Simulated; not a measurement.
Input and command of a plane-wave DFT calculation:

```yaml
crystal:
  lattice:
    - [3.1900701689, 0.0, 0.0]
    - [-1.5950350845, 4.2234640872, 0.0]
    - [0.0, 0.0, 26.8870703529]
  atoms:
    - { symbol: Si, position: [0.429898355, 0.85979671, 0.3161370833] }
    - { symbol: Mo, position: [0.1426273684, 0.2852547368, 0.3529469047] }
    - { symbol: Si, position: [0.8553563818, 0.7107127636, 0.3897567261] }
    - { symbol: Si, position: [0.5725257234, 0.1450514468, 0.4259975806] }
    - { symbol: Mo, position: [0.2844988449, 0.5690762639, 0.4626677084] }
    - { symbol: Si, position: [0.9983956533, 0.9967586853, 0.5002320634] }
    - { symbol: Si, position: [0.7135468421, 0.4269292875, 0.5368272754] }
    - { symbol: Mo, position: [0.4216757548, 0.8438466265, 0.5702358158] }
    - { symbol: Si, position: [0.1319138935, 0.2624964794, 0.6037350739] }
    - { symbol: Pt, position: [0.8819138935, 0.7624964794, 0.6924812683] }
basis:
  ecutwfc: 420
kpoints:
  mp_grid: { grid: [10, 7, 1] }
hamiltonian:
  xc: pbesol
scf:
  occupations: { method: gaussian, width: 0.1 }
output:
  forces: true
  stress: true
  eigenvalues: true
  write_density: true
  write_potential: true
  elf: true
  volumetric_format: npy
efield:
  axis: 3
  dipole_correction: true
  ramp_width: 0.04
```

```bash
dft run input.yaml --threads 2 --pin off --max-ram 5120MiB --backend cpu --events-out ev --progress --plain --runs-dir out
```

Processor: Intel(R) Xeon(R) 6975P-C (Granite Rapids), 2 threads, on a host shared with other jobs.

Problem. Estimate time, memory and problem size.

Solution. About 25 s on 2 threads of Intel(R) Xeon(R) 6975P-C (Granite Rapids), on a shared host, peak memory 0.92 GiB. It solves 52 bands at 36 k points (the mesh reduced by symmetry) with about 7131 plane waves, in 8 SCF iterations.
